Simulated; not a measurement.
CsCl:
```yaml
crystal:
  lattice:
    - [4.06859, 0.00000, 0.00000]
    - [0.00000, 4.06859, 0.00000]
    - [0.00000, 0.00000, 4.06859]
  atoms:
    - { symbol: Cs, position: [0.00000, 0.00000, 0.00000] }
    - { symbol: Cl, position: [0.50000, 0.50000, 0.50000] }
```

Tensor components refer to the Cartesian frame of this cell.

Give the high-frequency dielectric tensor and the Born effective charge tensors of the independent atoms from DFPT, DFT-PBEsol with PAW potentials.


ε∞:
```
2.98  0.00  0.00
0.00  2.98  0.00
0.00  0.00  2.98
```
Z* of atom 1 (Cs), rows: field, columns: displacement, in e:
```
1.34  0.00  0.00
0.00  1.34  0.00
0.00  0.00  1.34
```
Z* of atom 2 (Cl), rows: field, columns: displacement, in e:
```
-1.34   0.00   0.00
 0.00  -1.34   0.00
 0.00   0.00  -1.34
```

Space group Pm-3m (CsCl type). The cell was relaxed with PBEsol under the symmetry of its start. Scalar-relativistic: spin–orbit coupling is off unless named, which matters more the heavier the elements.

Potentials: the earlier of the program's two PAW sets. The files were generated under PBE; for other functionals the program regenerates the frozen cores, and for LDA and PBEsol the local potential too.
